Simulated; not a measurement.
Crystals of one structure type (rock salt), relaxed and computed with plane-wave PAW r²SCAN.

```tsv
crystal	a (Å)	gap (eV)	spin order, net moment (μB/atom)	ΔH_f (eV/atom)
VN	4.104	none	ferromagnetic; net 0.17	-1.14
YN	4.896	0.58	not spin-polarised	-1.97
ZrN	4.586	none	not spin-polarised	-1.93
LaN	5.305	0.20	not spin-polarised	-1.51
```

Spin orders computed, not proven ground states: VN, rock salt ferromagnetic. Built on a structure type that need not be the filed one of that space group: LaN, rock salt. Standing as an ambient phase not checked: LaN, rock salt. All cells were relaxed under the symmetry of their starts (and spin orders); stability against distortions was not tested throughout. Named crystals with no word on spin ran without spin polarisation. Scalar-relativistic: spin–orbit coupling is off unless named, which matters more the heavier the elements.

Potentials: the earlier of the program's two PAW sets. The files were generated under PBE; for other functionals the program regenerates the frozen cores, and for LDA and PBEsol the local potential too.

Formation energies count from the lowest solids of the elements computed at the same level, not from gases.
